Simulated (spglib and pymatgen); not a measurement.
# ZrGeTe in P4/nmm

Space group P4/nmm, origin choice 1 (No. 129); a = b = 3.7614 Å, c = 10.1263 Å, α = β = γ = 90.00°

```csv
atom,site,symmetry,x,y,z
Zr,2c,4mm,0.5000,0.0000,0.2133
Ge,2a,-4m2,0.0000,0.0000,0.0000
Te,2c,4mm,0.0000,0.5000,0.3434
```

Describe the stacking of atomic layers parallel to (110) and the surface mesh of an ideal cut.

Surface mesh 5.319 Å × 10.126 Å, angle 90.0°, area 53.87 Å². The stacking repeats (up to a lateral shift) every 2.660 Å. Layers (atoms within 0.1 Å grouped), per mesh:

```csv
layer,height (Å),atoms,gap to next (Å)
1,0.00,Te2 Zr2,1.33
2,1.33,Ge2,1.33
```

Structure: Materials Project mp-3208, relaxed with DFT. Analysis: spglib and pymatgen, 0.01 Å.
